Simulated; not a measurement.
Simulated powder pattern, neutron, λ = 1.5401 Å (kinematic, ideal powder, no thermal factors, coherent scattering alone; the 30 strongest lines at most, above 1 %, up to 2θ = 90°):

| 2θ (°) | I/Imax (%) |
|---|---|
| 27.39 | 87 |
| 31.73 | 2.7 |
| 45.49 | 100 |
| 53.92 | 77 |
| 56.52 | 1.3 |
| 66.29 | 28 |
| 73.14 | 50 |
| 75.37 | 2.6 |
| 84.08 | 83 |

The pattern belongs to a structure relaxed with DFT-PBEsol with PAW potentials.

Question: Pick the material that matches.
(A) CdTe, zinc blende
(B) ZnSe, zinc blende
(C) BP, zinc blende
(D) InP, zinc blende

Answer: B, ZnSe, zinc blende

Question: Give the lattice parameters.

Answer: a = 5.634 Å.

Space group F-43m (zinc blende). The PBEsol relaxation kept the symmetry of its start.

Potentials: the earlier of the program's two PAW sets. The files were generated under PBE; for other functionals the program regenerates the frozen cores, and for LDA and PBEsol the local potential too.
